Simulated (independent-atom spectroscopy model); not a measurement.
Calculated by the mixture rule from the Elam, Ravel and Sieber tables (narrow beam). Densities come from database cells, mostly DFT-relaxed, and some compounds are hypothetical. Photon energy 30 keV.

**Question.** Which material comes closest to a target of 0.060 for narrow-beam half-value layer (mm)?
A. Sm₂TiMnO₆ (6.645 g/cm³)
B. LaCuSeO (6.788 g/cm³)
C. TbBRh₃ (10.918 g/cm³)
D. SmErO₃ (8.361 g/cm³)
E. Mn₅Sb₄ (7.291 g/cm³)
F. ScSiIr (9.196 g/cm³)

**Answer.** D. The values are TbBRh₃ 0.0238; ScSiIr 0.0390; SmErO₃ 0.0600; LaCuSeO 0.0887; Sm₂TiMnO₆ 0.109; Mn₅Sb₄ 0.128.
